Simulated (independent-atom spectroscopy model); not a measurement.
# Ba₄LiBi₃O₁₂: electron backscattering and penetration

Material: Ba₄LiBi₃O₁₂, density 7.088 g/cm³ (from a DFT-relaxed cell). Simulated by single-scattering Monte Carlo in a thick homogeneous target (6000 tracks per energy, so values carry statistical noise): Dirac partial-wave elastic cross sections of free atoms and continuous slowing down by the Joy-Luo formula, without straggling or secondary electrons. Tracks are followed down to 3 % of the beam energy or 100 eV, whichever is larger.

Beam tilt 60° from the normal.

```csv
beam (keV),backscatter coefficient,mean exit energy / beam energy,depth holding 99 % of tracks (nm),median deposition depth (nm),radius holding 90 % of exits (nm)
10,0.57,0.79,420,100,240
15,0.58,0.81,790,200,440
30,0.59,0.82,2400,620,1400
```

Run: 1.3 s of CPU time on 1 thread of Intel(R) Xeon(R) Processor @ 2.60GHz (shared host), peak memory 0.87 GiB.
